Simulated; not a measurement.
Relaxed SnTe (rock salt):

```yaml
crystal:
  lattice:
    - [0.00000, 3.18559, 3.18559]
    - [3.18559, 0.00000, 3.18559]
    - [3.18559, 3.18559, 0.00000]
  atoms:
    - { symbol: Te, position: [0.00000, 0.00000, 0.00000] }
    - { symbol: Sn, position: [0.50000, 0.50000, 0.50000] }
```

In this cell atom 2 (Sn, nearest neighbour Te at 3.186 Å; its periodic images, 4.5 Å or more away, move with it) is moved by s along Cartesian [111], unit vector (0.577, 0.577, 0.577); all other atoms and the cell stay fixed.

These are r2SCAN (plane waves to 500 eV, PAW, scalar-relativistic) values and carry that method's errors. k mesh 10×10×10 (Γ-centred), Fermi-Dirac smearing 0.05 eV. Stress and pressure are positive under compression. F∥ is the force on the atom along that direction. SnTe was relaxed with its symmetry unable to fall. Spin-orbit coupling is left out, though Te is heavy. The PAW data are the program's earlier set.

| s (Å) | F∥ (eV/Å) | P (GPa) |
|---|---|---|
| -0.960 | 2.365 | 9.85 |
| -0.768 | 1.874 | 6.73 |
| -0.576 | 1.147 | [?] |
| -0.384 | [?] | [?] |
| -0.192 | 0.016 | 0.46 |
| 0.000 | 0.000 | 0.02 |
| 0.192 | -0.016 | 0.46 |
| 0.384 | [?] | [?] |
| 0.576 | -1.147 | [?] |
| 0.768 | -1.874 | 6.73 |
| 0.960 | -2.365 | 9.85 |

Complete the blanks.


- -0.576, P (GPa): 3.97
- -0.384, F∥ (eV/Å): 0.439
- -0.384, P (GPa): 1.81
- 0.384, F∥ (eV/Å): -0.439
- 0.384, P (GPa): 1.81
- 0.576, P (GPa): 3.97

(For displaced atoms, the force is minus the slope of the energy, and its curvature is a force constant, which sets phonon frequencies.)
